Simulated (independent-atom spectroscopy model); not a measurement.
## X-ray reflectivity of TiO₂ / WO₃ / Sc / SiC

Calculated: specular X-ray reflectivity by Parratt recursion with Névot-Croce roughness and Henke factors; no beam divergence or background; θ is the grazing angle of incidence, not 2θ. Photon energy 6930.3 eV; layers from the top.

```csv
layer,density (g/cm³),thickness (nm),roughness of its top (nm)
TiO₂,3.97,1.87,0.5
WO₃,6.44,1.95,0.62
Sc,2.63,3.28,0.65
SiC,3.21,substrate,0.35
```

```
θ (°)  log₁₀ R
  0.1    -0.02
 0.15    -0.03
  0.2    -0.05
 0.25    -0.08
  0.3    -0.21
 0.35    -0.98
  0.4    -1.21
 0.45    -1.34
  0.5    -1.45
 0.55    -1.55
  0.6    -1.65
 0.65    -1.76
  0.7    -1.89
 0.75    -2.02
  0.8    -2.16
 0.85    -2.33
  0.9    -2.50
 0.95    -2.70
    1    -2.92
 1.05    -3.17
  1.1    -3.46
 1.15    -3.80
  1.2    -4.20
 1.25    -4.69
  1.3    -5.14
 1.35    -5.16
  1.4    -4.98
 1.45    -4.86
  1.5    -4.82
 1.55    -4.81
  1.6    -4.82
 1.65    -4.81
  1.7    -4.78
 1.75    -4.73
  1.8    -4.68
 1.85    -4.63
  1.9    -4.59
 1.95    -4.58
    2    -4.59
 2.05    -4.61
  2.1    -4.66
 2.15    -4.74
  2.2    -4.84
 2.25    -4.97
  2.3    -5.13
 2.35    -5.32
  2.4    -5.56
 2.45    -5.84
  2.5    -6.12
 2.55    -6.29
```

The reflectivity stays below one half from 0.35° on. Away from its ends the grid shows 1 minimum deeper than 0.02 in log₁₀ R, and log₁₀ R is -6.3 at 2.55°.
